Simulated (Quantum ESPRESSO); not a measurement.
```xyz
3
Lattice="3.2452 0.0000 0.0000 -1.6226 2.8104 0.0000 0.0000 0.0000 16.3000" Properties=species:S:1:pos:R:3 pbc="T T T"
Se     0.0000     0.0000    -1.6563
Se     0.0000     0.0000     1.6563
Mo     0.0000     1.8736     0.0000
```

The layer was cut from Materials Project entry mp-1634 and relaxed with LDA in a cell 16.3 Å high, with the Coulomb interaction truncated along z.

Question: What does LDA (Quantum ESPRESSO, PseudoDojo norm-conserving, 86 Ry, no spin-orbit coupling) give for the electronic structure near the Fermi level?

Answer: The LDA gap is direct, 1.64 eV at K. The valence-band maximum lies 5.56 eV below the vacuum level. Spin-orbit splittings are left out.
